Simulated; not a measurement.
# CsCaH3, first-principles data

CsCaH₃:
```xyz
5
Lattice="4.5405 0.0000 0.0000 0.0000 4.5405 0.0000 0.0000 0.0000 4.5405" Properties=species:S:1:pos:R:3 pbc="T T T"
Cs     0.0000     0.0000     0.0000
Ca     2.2703     2.2703     2.2703
H      2.2703     0.0000     2.2703
H      0.0000     2.2703     2.2703
H      2.2703     2.2703     0.0000
```

Space group Pm-3m (No. 221), cubic perovskite; conventional cell a = b = c = 4.5405 Å, α = β = γ = 90.00°.

Method: the unnamed program at the PBEsol level (PAW). Structure relaxed to zero pressure with the same functional. Other levels are named where they apply.

**Cell and energy**

```yaml
volume_per_atom: 18.72 Å³
density: 3.12 g/cm³
Formation energy from the elements (no fitted shifts): -0.43 eV/atom
```

**Electronic structure**

```yaml
band_gap: 2.88 eV (direct)
valence_band_maximum: at M
conduction_band_minimum: at M (3 equivalent valleys)
electron_effective_mass: 0.43, 0.43, 0.45 mₑ (principal values)
Electron effective mass with spin–orbit coupling: 0.43, 0.43, 0.45 mₑ (principal values)
Weight of the conduction-edge state by species (Voronoi cells): H 58 %, Ca 21 %, Cs 21 %
Weight of the valence-edge state by species (Voronoi cells): H 86 %, Cs 8 %, Ca 6 %
HSE06 gap on the PBEsol cell: 4.26 eV
Gap with spin–orbit coupling: 2.83 eV
```

**Mechanics**

```yaml
Bulk modulus (Birch–Murnaghan fit): 252 kbar
Pressure derivative B′: 3.7
Elastic constants (relaxed ions, GPa): C11 = 54.3, C12 = 10.7, C44 = 20.0
mechanical_stability: stable (all eigenvalues of C positive)
hill_bulk_and_shear_moduli: 25.2 and 20.7 GPa
Young's modulus: 48.7 GPa
Poisson's ratio: 0.18
debye_temperature_from_the_elastic_constants: 318 K
```

**Dielectric response**

```yaml
Electronic dielectric constant ε∞ (DFPT): 3.66
Born charges (a third of the trace): Cs +1.11, Ca +1.92, H -1.01 e
```

The first step of the workflow began from a Materials Project structure, measured or hypothetical; the Crystallography Open Database copy checked does not list it. Whether it is the stable phase at ambient conditions was not checked. The cell was relaxed with PBEsol under the symmetry of its start; its stability against distortions is not shown here. The references are the lowest solids computed at this level, not always the standard phases (solids in place of the gases). Scalar-relativistic: spin–orbit coupling is off unless named, which matters more the heavier the elements.

Potentials: the later of the program's two PAW sets.
